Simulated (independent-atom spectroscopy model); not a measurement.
## X-ray reflectivity of CuO / BaTiO₃ / NbN / SrTiO₃

Model calculation of the specular X-ray reflectivity by Parratt recursion with Névot-Croce roughness and Henke factors; no beam divergence or background; θ is the grazing angle of incidence, not 2θ. Photon energy 10000 eV; layers from the top.

```
 layer  density (g/cm³)  thickness (nm)  roughness of its top (nm)
   CuO             5.71            24.2                       0.96
BaTiO₃             5.52            5.33                        0.2
   NbN             8.01            12.9                       0.77
SrTiO₃             5.12       substrate                       0.46
```

```csv
θ (°),log₁₀ R
0.07,-0.02
0.09,-0.03
0.11,-0.04
0.13,-0.05
0.15,-0.06
0.17,-0.07
0.19,-0.09
0.21,-0.11
0.23,-0.14
0.25,-0.22
0.27,-0.52
0.29,-0.60
0.31,-0.93
0.33,-1.42
0.35,-0.92
0.37,-1.50
0.39,-2.22
0.41,-1.88
0.43,-2.12
0.45,-1.85
0.47,-1.88
0.49,-2.67
0.51,-2.79
0.53,-2.11
0.55,-2.21
0.57,-2.92
0.59,-3.30
0.61,-2.81
0.63,-3.04
0.65,-3.34
0.67,-2.96
0.69,-2.99
0.71,-3.79
0.73,-3.79
0.75,-3.05
0.77,-3.03
0.79,-3.55
0.81,-5.09
0.83,-3.64
0.85,-3.53
0.87,-3.97
0.89,-4.44
0.91,-3.99
0.93,-4.12
0.95,-5.34
0.97,-4.19
0.99,-3.75
1.01,-3.79
1.03,-4.25
1.05,-4.83
```

The reflectivity stays below one half from 0.27° on. Away from its ends the grid shows 10 minima deeper than 0.02 in log₁₀ R, and log₁₀ R is -4.8 at 1.05°.
